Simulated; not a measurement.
**How far is this Bi2Te from the hull?**

Level of theory: DFT PBE, scalar-relativistic, plane waves, PAW. All cells share a 420 eV cutoff and Γ-centred k meshes spaced at most about 0.3 Å⁻¹ (about 0.25 or finer for metals, 2π included). No spin polarisation.

The zero of energy is the elements' standard structures at the same level; no fitted shifts are applied.

All energies are static (0 K, no zero-point motion). Weakly bound directions are ill-defined at this level, which has no dispersion term (Bi2Te P42_12). These runs have no spin–orbit coupling, which can matter for Bi and Te. The reference form of Te is held partly by dispersion forces, which this level lacks.

The competitors are the elements and 6 reference phases of this chemical system (from databases or known types: Bi2Te, Bi2Te3, Bi4Te3, Bi8Te9, BiTe, BiTe3), relaxed at the same level; other known phases may be missing.

The candidate was reached from: random cell.

```yaml
crystal:
  lattice:
    - [6.47827, 0.00000, 0.00000]
    - [0.00000, 6.47827, 0.00000]
    - [0.00000, 0.00000, 5.78428]
  atoms:
    - { symbol: Bi, position: [0.23009, 0.23009, 0.50000] }
    - { symbol: Bi, position: [0.76992, 0.76992, 0.50000] }
    - { symbol: Bi, position: [0.26992, 0.73008, 0.50000] }
    - { symbol: Bi, position: [0.73008, 0.26992, 0.50000] }
    - { symbol: Te, position: [0.00000, 0.50000, 0.88808] }
    - { symbol: Te, position: [0.50000, 0.00000, 0.11192] }
```

Question: Into what would it decompose?

Answer: Its formation energy is 0.076 eV/atom. The lowest competing mixture at this composition is this:

```
 phase     space group   source  share of atoms  ΔE_f (eV/atom)
    Bi               -  element          0.2222         -0.0015
Bi4Te3  R-3m (No. 166)      COD          0.7778          -0.174
```

The lowest database cell of Bi (-0.0015) lies slightly below the reference, hence the non-zero entry.

The mixture lies at -0.136 eV/atom, and the candidate lies 0.21 eV/atom above it. The candidate matches no cell in the subsets of the Crystallography Open Database and the Materials Project at hand. The margin is far too high for a likely synthesis.
